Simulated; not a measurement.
Relaxed-ion elastic tensor of Al₃GaN₄ in space group P3m1 (No. 156; Pearson symbol hP8) in GPa (Voigt order), PBEsol (plane waves, PAW); density 4.01 g/cm³, 10.69 Å³ per atom.

```tsv
	1	2	3	4	5	6
1	370	134	102	-1.3	0.0	0.0
2	134	370	102	1.3	0.0	0.0
3	102	102	368	0.0	0.0	0.0
4	-1.3	1.3	0.0	104	0.0	0.0
5	0.0	0.0	0.0	0.0	104	-1.3
6	0.0	0.0	0.0	0.0	-1.3	118
```

Question: Is the crystal mechanically stable?

Answer: Yes: the smallest eigenvalue of C is 103 GPa.

Question: Work out the Voigt, Reuss and Hill averages.

Answer: K_V = 198, K_R = 198, K_H = 198; G_V = 116, G_R = 115, G_H = 116 GPa.

Question: Give Young's modulus, Poisson's ratio, Pugh's ratio and the universal anisotropy index.

Answer: E = 9KG/(3K + G) = 290 GPa; ν = 0.26; K/G = 1.72 (near the Pugh limit of 1.75, no verdict); A_U = 5G_V/G_R + K_V/K_R − 6 = 0.06.

Question: Estimate the sound speeds and the Debye temperature.

Answer: v_l = √((K + 4G/3)/ρ) = 9370 m/s, v_t = √(G/ρ) = 5370 m/s, mean 5960 m/s; Θ = (h/k)(3n/4πV)^(1/3) v_m = 806 K.

Question: Solve the Christoffel equation for the three sound speeds along x, y, z.

Answer: Eigenvalues of C_ijkl n_j n_l equal ρv² (piezoelectric stiffening left out). In km/s, slowest first: x 5.08, 5.42, 9.60; y 5.08, 5.42, 9.60; z 5.08, 5.08, 9.57.

Question: How much does each axis shrink under pressure?

Answer: Linear compressibilities β_i = Σ_j S_ij (j = 1 to 3): x 1.6, y 1.6, z 1.8 per TPa.

The start of the workflow was typed in or built on a structure type; neither database checked (COD, Materials Project) lists it. Its standing as an ambient phase is unchecked. The cell was relaxed with PBEsol under the symmetry of its start; whether a distortion lowers the energy is not shown.

Potentials: the earlier of the program's two PAW sets. The files were generated under PBE; for other functionals the program regenerates the frozen cores, and for LDA and PBEsol the local potential too.
